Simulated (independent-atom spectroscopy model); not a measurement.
Simulated ion backscattering from a thin film (Rutherford cross sections with L'Ecuyer screening, mean atomic weights, no energy loss or resonances); ideal resolution, and atoms about as light as the ion give no peak. Conditions: 2 MeV ⁷Li ions, scattering angle 170°.

Q: Which composition gives this spectrum?

```
energy (keV)  relative intensity
         615                0.71
        1525                11.7
        1685               100.0
```

In this model the signal per atom, relative to the largest, is 0.0285 for the peak at 615, 0.466 for the peak at 1525, 1.00 for the peak at 1685.

A. Dy₂MgRh
B. Dy₂Mg₂Rh
C. Dy₄MgRh
D. Dy₂Mg₃Rh

A: C. Assignments: 615 Mg, 1525 Rh, 1685 Dy. Intensity over signal per atom gives Mg 0.71/0.0285 ≈ 25, Rh 11.7/0.466 ≈ 25, Dy 100.0/1.00 ≈ 100, in the ratio 1 : 1 : 4.
